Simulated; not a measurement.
One crystal and one scan (energy against volume) at two levels, PBEsol (plane waves to 420 eV, PAW, scalar-relativistic) and PBE (plane waves to 420 eV, PAW, scalar-relativistic), each from its own relaxed cell and on its own mesh. The cell shown is that of PBEsol.

PbS (rock salt)

```xyz
2
Lattice="0.0000 2.9514 2.9514 2.9514 0.0000 2.9514 2.9514 2.9514 0.0000" Properties=species:S:1:pos:R:3 pbc="T T T"
Pb     0.0000     0.0000     0.0000
S      2.9514     2.9514     2.9514
```

Equation-of-state scan: isotropic scaling of the cell above, V₀ being its volume. Symmetry pins the atoms to their sites.

Energies are smeared free energies. PbS was relaxed with its symmetry unable to fall. Spin-orbit coupling is left out, though Pb is heavy. The PAW data are the program's earlier set. The relaxation of PbS began in Pnma and ended in this group. Percentages come from the unrounded values. Both scans cover V/V₀ from 0.900 to 1.100.

Results of PBEsol:

| Property | Result |
|---|---|
| Lattice constant a (Å) | 5.903 |
| Band gap of the relaxed cell, no spin-orbit coupling (eV) | 0.20 |
| Pressure at the smallest volume (GPa) | 7.83 |
| Energy cost of the largest compression (meV/atom) | 57.3 |
| Energy cost of the largest expansion (meV/atom) | 40.5 |
| Bulk modulus B₀ (third-order Birch-Murnaghan fit) (GPa) | 59.6 |
| Pressure for 5 % compression (fit) (GPa) | 3.4 |

Task: Estimate the PBE values.

Result: 
| quantity | PBE | PBEsol − PBE |
|---|---|---|
| Lattice constant a (Å) | 6.009 | -0.106 (-1.8 %) |
| Band gap of the relaxed cell, no spin-orbit coupling (eV) | 0.50 | -0.30 (-60 %) |
| Pressure at the smallest volume (GPa) | 6.95 | +0.88 (+13 %) |
| Energy cost of the largest compression (meV/atom) | 53.7 | +3.6 (+6.7 %) |
| Energy cost of the largest expansion (meV/atom) | 37.7 | +2.8 (+7.4 %) |
| Bulk modulus B₀ (third-order Birch-Murnaghan fit) (GPa) | 52.7 | +6.9 (+13 %) |
| Pressure for 5 % compression (fit) (GPa) | 3.0 | +0.4 (+13 %) |

PBEsol gives the higher value for: pressure at the smallest volume; energy cost of the largest compression; energy cost of the largest expansion; bulk modulus B₀; pressure for 5 % compression. PBEsol gives the lower value for: lattice constant a; band gap of the relaxed cell, no spin-orbit coupling. Neither level is exact: the differences show how much the result hangs on the functional.

(Under strain, the slope of the energy per volume gives the stress and its curvature an elastic modulus.)
